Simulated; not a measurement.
# NbH$_{2}$ under strains and displacements

These are results of an electronic-structure code, DFT PBE, scalar-relativistic, plane waves, PAW, not measurements.

Settings: cutoff 420 eV, Γ-centred mesh 14×14×14 on the computed 3-atom cell, Gaussian smearing of 0.10 eV; no spin polarisation.

Reference cell:

```
CELL_PARAMETERS angstrom
0.00000 2.28150 2.28150
2.28150 0.00000 2.28150
2.28150 2.28150 0.00000
ATOMIC_POSITIONS crystal
Nb 0.00000 0.00000 0.00000
H 0.25000 0.25000 0.25000
H 0.75000 0.75000 0.75000
```

Each variant moves atoms of this cell by the vectors given, if any (Å), and then applies a symmetric strain (tensor components, Cartesian axes). The reference cell isn't relaxed at this level. Energies are per atom at zero smearing, counted from the lowest variant. Pressure is positive in compression.

1. strain (xx yy zz yz xz xy, %) -3.26 -0.84 0.31 -0.61 -0.86 -1.45; moves: Nb1 (0.014, 0.013, -0.022); H2 (-0.033, -0.005, 0.005); H3 (0.019, -0.008, 0.017)
2. no strain; moves: H2 (0.040, -0.009, 0.018)
3. no strain; moves: H2 (-0.017, -0.040, -0.009)
4. strain (xx yy zz yz xz xy, %) -0.13 2.87 2.87 0.00 0.00 0.00; moves: Nb1 (0.085, 0.000, 0.000); H2 (-0.042, 0.000, 0.000); H3 (-0.042, 0.000, 0.000)

| variant | ΔE (meV/atom) | P (GPa) | largest force (eV/Å) | space group |
| --- | --- | --- | --- | --- |
| 1 | 17.5 | 7.63 | 0.38 | P1 |
| 2 | 0.0 | -0.29 | 0.23 | P1 |
| 3 | 0.0 | -0.29 | 0.23 | P1 |
| 4 | 32.0 | -8.18 | 0.86 | I4mm |

Run times: 4 timed runs behind this (PBE single point; inputs of 3 atoms) needed 18 to 73 s of wall time each, on one thread (processor not recorded). Launch command: `dft run input.yaml --threads 1 --pin off --max-ram 1331MiB --backend cpu --events-out ev --progress --plain --runs-dir out`. The program was a development build.
